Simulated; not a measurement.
## Is this AlRh3 stable against decomposition?

Level of theory: DFT PBE, scalar-relativistic, plane waves, PAW. All cells share a 420 eV cutoff and Γ-centred k meshes spaced about 0.3 Å⁻¹ or finer (0.25 for metals, 2π included). No spin polarisation.

The zero of energy is the elements' standard structures at the same level; no fitted shifts are applied.

All energies are static (0 K, no zero-point motion).

The competitors are the elements and 4 reference phases of this chemical system (from databases or known types: Al5Rh2, Al9Rh2, AlRh, AlRh3), relaxed at the same level; other known phases may be missing.

The candidate was reached from: TiAl3 (D0_22) type (I4/mmm).

```cif
data_structure
_symmetry_space_group_name_H-M 'P 1'
_symmetry_Int_Tables_number 1
_cell_length_a 4.6407
_cell_length_b 4.6407
_cell_length_c 4.6407
_cell_angle_alpha 130.845
_cell_angle_beta 130.845
_cell_angle_gamma 72.060
_cell_volume 55.93
loop_
_atom_site_label
_atom_site_type_symbol
_atom_site_fract_x
_atom_site_fract_y
_atom_site_fract_z
_atom_site_occupancy
Al1 Al 0.00000 0.00000 0.00000 1
Rh1 Rh 0.50000 0.50000 0.00000 1
Rh2 Rh 0.25000 0.75000 0.50000 1
Rh3 Rh 0.75000 0.25000 0.50000 1
```

The lowest competing mixture at this composition:

```csv
phase,space group,source,share of atoms,ΔE_f (eV/atom)
Rh,-,element,0.5000,-0.0007
AlRh,Pm-3m (No. 221),Materials Project,0.5000,-1.076
```

The lowest database cell of Rh (-0.0007) lies slightly below the reference, hence the non-zero entry.

Task: What are the hull's energy here, the candidate's formation energy and its margin?

Result: The hull lies at -0.538 eV/atom, the weighted sum of the last column. The candidate has -0.486 eV/atom, which is 52 meV/atom above it. The candidate matches no cell in the subsets of the Crystallography Open Database and the Materials Project at hand. It is metastable at best. Phonons aren't part of this comparison. It has the TiAl3 (D0_22) type.
